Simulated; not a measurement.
Monolayer Sc$_{2}$H$_{2}$NO$_{2}$ (M2XT2 MXene (fcc sites)-type, P-3m1 in the vacuum cell, 7 atoms) is relaxed with PBE (plane waves, PAW). What in-plane lattice and thickness result?

a = 3.221 Å; 6.86 Å between the outermost nuclei.

Electronic character: metallic. Work function: 2.04 eV. Highest zone-centre frequency: 3638 cm⁻¹. Dynamical stability at Γ: no clearly imaginary mode.

The layer was typed in or built on a layer type; whether it exists free-standing was not checked. The PBE relaxation kept the symmetry of its start. The workflow began spin-polarised and lost its moments. As this level gives no gap, phonon frequencies hold no LO–TO term and depend on the k-mesh and smearing (Fermi–Dirac, 0.1 eV here).

Potentials: the later of the program's two PAW sets.
